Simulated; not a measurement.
Theory: DFT PBE, scalar-relativistic, plane waves, PAW. All cells share a 420 eV cutoff and Γ-centred k meshes spaced at most about 0.3 Å⁻¹ (about 0.25 or finer for metals, 2π included). No spin polarisation.

These are static total energies at zero pressure.

Two relaxed structures of ZrWN2:

A.

Space group R-3m:H (No. 166). a = 3.181 Å, b = 3.181 Å, c = 15.157 Å, α = 90.00°, β = 90.00°, γ = 120.00°
| atom | site | symmetry | x | y | z |
| --- | --- | --- | --- | --- | --- |
| Zr | 3b | -3m | 0.3333 | 0.6667 | 0.1667 |
| W | 3a | -3m | 0.0000 | 0.0000 | 0.0000 |
| N | 6c | 3m | 0.6667 | 0.3333 | 0.0796 |

B.

Space group P-6m2 (No. 187). a = 2.955 Å, b = 2.955 Å, c = 5.956 Å, α = 90.00°, β = 90.00°, γ = 120.00°
```
atom  site  symmetry       x       y       z
  Zr    1b      -6m2  0.0000  0.0000  0.5000
   W    1a      -6m2  0.0000  0.0000  0.0000
   N    2h       3m.  0.3333  0.6667  0.2214
```

Problem. Which would you expect to be lower, and how large is the difference?

Solution. B is lower, by 103 meV/atom. A has space group R-3m (No. 166), 11.1 Å³/atom and no gap on its mesh; B has space group P-6m2 (No. 187), 11.3 Å³/atom and no gap. Counting N atoms around W and Zr (those within 1.25 times the shortest such distance or 1.15 times the sum of covalent radii), A and B both have Zr 6, W 6. Both come from invented guesses.

These runs have no spin–orbit coupling, which can matter for W. Cells relaxed within their symmetry can be saddle points.
